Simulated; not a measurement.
WAs₄Ge₂:
```xyz
7
Lattice="3.6498 0.0000 0.0000 -1.8249 3.1608 0.0000 0.0000 0.0000 46.0000" Properties=species:S:1:pos:R:3 pbc="T T F"
As     0.0000     2.1072    17.9903
Ge     1.8249     1.0536    19.1395
As     1.8249     1.0536    21.5461
W      0.0000     0.0000    23.0000
As     1.8249     1.0536    24.4539
Ge     1.8249     1.0536    26.8605
As     0.0000     2.1072    28.0097
```
Free-standing layer in the xy plane with vacuum along z and no interaction between images.

Relaxed with r²SCAN+D4.

Question: Tabulate the total density of states from DFT-r²SCAN+D4 with PAW potentials.

Answer: States/eV per cell of 7 atoms, means over 0.25 eV bins, energy of the bin centre from the valence-band maximum.

| E (eV) | total |
|---|---|
| -7.85 | 1.32 |
| -7.60 | 3.37 |
| -7.35 | 0.59 |
| -7.10 | 0.45 |
| -6.85 | 0.45 |
| -6.60 | 0.49 |
| -6.35 | 0.64 |
| -6.10 | 1.23 |
| -5.85 | 0.66 |
| -5.60 | 1.71 |
| -5.35 | 2.59 |
| -5.10 | 1.13 |
| -4.85 | 4.85 |
| -4.60 | 1.93 |
| -4.35 | 4.13 |
| -4.10 | 5.98 |
| -3.85 | 3.56 |
| -3.60 | 3.75 |
| -3.35 | 3.68 |
| -3.10 | 3.40 |
| -2.85 | 5.62 |
| -2.60 | 6.37 |
| -2.35 | 5.08 |
| -2.10 | 7.84 |
| -1.85 | 4.47 |
| -1.60 | 4.47 |
| -1.35 | 4.61 |
| -1.10 | 2.41 |
| -0.85 | 4.71 |
| -0.60 | 2.63 |
| -0.35 | 1.53 |
| -0.10 | 0.89 |
| 0.15 | 0.00 |
| 0.40 | 0.00 |
| 0.65 | 0.57 |
| 0.90 | 2.54 |
| 1.15 | 2.35 |
| 1.40 | 1.97 |
| 1.65 | 3.16 |
| 1.90 | 4.45 |
| 2.15 | 5.18 |
| 2.40 | 5.39 |
| 2.65 | 4.22 |
| 2.90 | 5.12 |
| 3.15 | 5.81 |
| 3.40 | 3.76 |
| 3.65 | 2.93 |
| 3.90 | 4.85 |
| 4.15 | 1.91 |
| 4.40 | 3.79 |
| 4.65 | 3.13 |

Space group P-6m2 (MA2Z4 (prismatic core, outer Z over the empty site)-type). The layer was typed in or built on a layer type; whether it exists free-standing was not checked. The cell was relaxed with r²SCAN+D4 under the symmetry of its start; its stability against distortions is not shown here. The run is not spin-polarised. Scalar-relativistic: spin–orbit coupling is off unless named, which matters more the heavier the elements.

Potentials: the later of the program's two PAW sets.
